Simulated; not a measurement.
The relaxed structure here is a generated cell of Pt: the first start was made by placing the elements on the sites of a structure type, and the end was not matched to a known phase here, so it may be hypothetical. Known forms of Pt include space group No. 225.

One stationary structure of Pt. These are PBE (plane waves to 420 eV, PAW, scalar-relativistic) values and carry that method's errors.

```
CELL_PARAMETERS angstrom
      5.06977     0.00000     0.00000
      0.00000     5.06977     0.00000
      0.00000     0.00000     5.06977
ATOMIC_POSITIONS crystal
  Pt 0.15423 0.15423 0.15423
  Pt 0.65423 0.34577 0.84577
  Pt 0.84577 0.65423 0.34577
  Pt 0.34577 0.84577 0.65423
  Pt 0.84577 0.84577 0.84577
  Pt 0.34577 0.65423 0.15423
  Pt 0.15423 0.34577 0.65423
  Pt 0.65423 0.15423 0.34577
```

Problem. Find the space group and the Wyckoff positions (tolerance 0.01 Å).

Solution. Space group Pa-3 (No. 205); a = b = c = 5.0698 Å, α = β = γ = 90.00°

```
atom  site  symmetry       x       y       z
----  ----  --------  ------  ------  ------
Pt      8c       .3.  0.1542  0.1542  0.1542
```

Problem. Give the shortest distances between elements (the closest pairs, up to four, under 3.6 Å).

Solution. Pt–Pt 2.71 Å.

```yaml
volume_per_atom: 16.29 Å³
band_gap: zero (metallic)
Density of states at the Fermi level: about 2.6 states/eV/atom (0.05 eV Fermi–Dirac broadening, 9×9×9 k-mesh)
```

No spin polarisation in the result. A magnetic state may lie lower.

The run could not lose the symmetry of its start, so the end can be a saddle point.
